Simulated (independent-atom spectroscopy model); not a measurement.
## Simulated characterisation of YCrO₄

Density 4.304 g/cm³ (from a cell in the Crystallography Open Database); formula mass 205 g/mol; mass fractions Y 43.4 %, Cr 25.4 %, O 31.2 %.

**Neutron scattering length density.** Calculated from tabulated bound coherent scattering lengths (real part) and cross sections, with absorption scaled as 1/v; nuclear scattering only.

Wavelength 2.36 Å.

- Scattering length density: 4.38 × 10⁻⁶ Å⁻²
- Critical q: 0.0148 Å⁻¹
- Absorption coefficient: 0.0719 cm⁻¹
- Incoherent coefficient: 0.0250 cm⁻¹
- N × coherent cross section (no crystal structure): 0.331 cm⁻¹
- 1/e length, absorption and incoherent: 103 mm
- X-ray scattering length density at Cu Kα (rₑNΣf₁, Henke): 33.8 × 10⁻⁶ Å⁻²

**Ion backscattering.** Simulated ion backscattering from a thin film (Rutherford cross sections with L'Ecuyer screening, mean atomic weights, no energy loss or resonances); ideal resolution, and atoms about as light as the ion give no peak.

Conditions: 0.2 MeV ¹H ions, scattering angle 170°.

| energy (keV) | assignment | relative intensity | kinematic factor | cross section (b/sr) |
| --- | --- | --- | --- | --- |
| 155.7 | O | 17.2 | 0.7786 | 2.08 |
| 185.2 | Cr | 38.5 | 0.9260 | 18.6 |
| 191.2 | Y | 100.0 | 0.9560 | 48.4 |
